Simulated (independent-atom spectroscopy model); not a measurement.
Calculated for a thin film: kinematic factor at the mean atomic weight, Rutherford cross section in the laboratory frame with L'Ecuyer screening, area = atoms × cross section. Energy loss, isotope splitting and nuclear resonances are left out, resolution is ideal, and atoms about as light as the ion give no peak. Conditions: 2 MeV ⁴He ions, scattering angle 120°.

Problem. Which composition gives this spectrum?

```tsv
energy (keV)	relative intensity
1801	9.9
1860	18.5
1881	100.0
```

In this model the signal per atom, relative to the largest, is 0.397 for the peak at 1801, 0.740 for the peak at 1860, 1.00 for the peak at 1881.

A. HoInPt₄
B. HoInPt
C. Ho₅In₄Pt₂
D. Ho₂In₂Pt₅

Solution. A. Assignments: 1801 In, 1860 Ho, 1881 Pt. Intensity over signal per atom gives In 9.9/0.397 ≈ 25, Ho 18.5/0.740 ≈ 25, Pt 100.0/1.00 ≈ 100, in the ratio 1 : 1 : 4.
